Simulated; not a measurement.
In DFT-r²SCAN with PAW potentials, BaAl$_{4}$ in the tetragonal phase (I4/mmm; Ba on 2a, Al on 4d, Al on 4e) relaxes to a = 4.566 Å, c = 11.333 Å. Its formation energy from the elements is -0.28 eV/atom, with no fitted shifts.

Electronic character: metallic (no gap).

The workflow started from a Materials Project entry (that database holds measured and hypothetical structures alike); the Crystallography Open Database copy checked does not list it. Its standing as an ambient phase is unchecked. The r²SCAN relaxation kept the symmetry of its start; its stability against distortions is not shown here. Axis ratios of metals converge slowly with the k-mesh, so a and c are less sure than the volume. The references are the lowest solids computed at this level, not always the standard phases. Scalar-relativistic: spin–orbit coupling is off unless named, which matters more the heavier the elements.

Potentials: the later of the program's two PAW sets.
